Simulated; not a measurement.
A starting guess for ReW:

```xyz
2
Lattice="3.2668 0.0000 0.0000 0.0000 3.2668 0.0000 0.0000 0.0000 3.2668" Properties=species:S:1:pos:R:3 pbc="T T T"
W      0.0000     0.0000     0.0000
Re     1.6334     1.6334     1.6334
```

### Question
What pressure does r²SCAN (plane waves, PAW) find here?

### Answer
-33.9 GPa.

### Question
Cell and atoms are relaxed under the start's symmetry. What changes?

### Answer
The volume shrinks by 12.0 % and the energy changes by -248 meV/atom; space group Pm-3m. Structure at the end of this first relaxation, on a coarse k-mesh:
```xyz
2
Lattice="3.1308 0.0000 0.0000 0.0000 3.1308 0.0000 0.0000 0.0000 3.1308" Properties=species:S:1:pos:R:3 pbc="T T T"
W      0.0000     0.0000     0.0000
Re     1.5654     1.5654     1.5654
```

A made-up cell: these elements were put on the sites of a structure type; neither database checked (COD, Materials Project) lists it. Whether it is the stable phase at ambient conditions was not checked. The cell was relaxed with r²SCAN under the symmetry of its start; whether a distortion lowers the energy is not shown. The run is not spin-polarised. Scalar-relativistic: spin–orbit coupling is off unless named, which matters more the heavier the elements.

Potentials: the earlier of the program's two PAW sets. The files were generated under PBE; for other functionals the program regenerates the frozen cores, and for LDA and PBEsol the local potential too.
